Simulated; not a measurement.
Be3Co: which magnetic state is lowest?

The calculation used DFT PBE, scalar-relativistic, plane waves, PAW.

```yaml
crystal:
  lattice:
    - [0.00000, 2.55284, 2.55284]
    - [2.55284, 0.00000, 2.55284]
    - [2.55284, 2.55284, 0.00000]
  atoms:
    - { symbol: Be, position: [0.25000, 0.25000, 0.25000] }
    - { symbol: Be, position: [0.75000, 0.75000, 0.75000] }
    - { symbol: Be, position: [0.50000, 0.50000, 0.50000] }
    - { symbol: Co, position: [0.00000, 0.00000, 0.00000] }
```

```json
{"plane-wave cutoff": "420 eV", "Γ-centred k-mesh": "14×14×14", "occupation rule": "Gaussian smearing, 0.1 eV", "list of starting moments (μB, in atom order)": "0 0 0 3.5", "check for lower electronic states after the SCF": "off"}
```

All runs keep this geometry, which stands near equilibrium for the lowest state (largest force there 0.000 eV/Å, pressure 0.0 GPa) and needn't be a stable compound; relaxing each order can shift differences of a few meV. A propagation vector, in units of the reciprocal vectors, doubles the cell, which takes an equally dense mesh. Site moments are spin moments in atom-centred spheres that scale with the neighbour distance. The states are those that the runs reached from these starts; a lower one can exist.

**Question.** Starts tried: no spin; large parallel starting moments; antiferromagnetic, doubled cell, propagation vector (0, 0, 1/2). Which state comes out lowest, and what are the moments?

**Answer.** All starts lose their moments; the cell is non-magnetic at this level.

```json
{"start": "no spin", "ends": "non-magnetic", "energy above lowest (meV/atom)": "0.00", "site moments (μB)": "none over 0.05", "gap on mesh (eV)": "metal", "P (GPa)": "0.0"}
{"start": "large parallel starting moments", "ends": "non-magnetic", "energy above lowest (meV/atom)": "0.00", "site moments (μB)": "none over 0.05", "gap on mesh (eV)": "metal", "P (GPa)": "0.0"}
{"start": "antiferromagnetic, doubled cell, propagation vector (0, 0, 1/2)", "ends": "non-magnetic", "energy above lowest (meV/atom)": "0.00", "site moments (μB)": "none over 0.05", "gap on mesh (eV)": "metal", "P (GPa)": "0.0"}
```

Cost: 3 runs of about 2.8 core-minutes in all, on Intel Xeon Processor @ 2.50GHz (Skylake/Cascade Lake) (shared hosts).